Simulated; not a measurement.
Problem. Each is relaxed and computed with an electronic-structure code at the r²SCAN level (PAW). Which is the only one with a gap?
(A) MgAl2Ge2, P-3m1 (Mg on 1a, Al on 2d, Ge on 2d)
(B) MgO, P4_2/mnm (Mg on 4g, O on 4f)
(C) MgNi3C, anti-perovskite
(D) MgB2, MoSi2 or CaC2 type

Solution. B, MgO, P4_2/mnm (Mg on 4g, O on 4f). MgO: gap 4.16 eV; MgAl2Ge2: metal; MgNi3C: metal; MgB2: metal. Spin orders computed, not proven ground states: MgNi3C, anti-perovskite ferromagnetic. Constructed cells (a structure type filled with these elements, in neither database checked): MgB2, MoSi2 or CaC2 type. Typed or built starts, not in the databases checked: MgO, P4_2/mnm (Mg on 4g, O on 4f). Not the usual ambient phase: MgO, P4_2/mnm (Mg on 4g, O on 4f); MgB2, MoSi2 or CaC2 type. Standing as an ambient phase not checked: MgAl2Ge2, P-3m1 (Mg on 1a, Al on 2d, Ge on 2d); MgNi3C, anti-perovskite. All cells were relaxed under the symmetry of their starts (and spin orders); stability against distortions was not tested throughout. Scalar-relativistic: spin–orbit coupling is off unless named, which matters more the heavier the elements.

Potentials: the later of the program's two PAW sets.
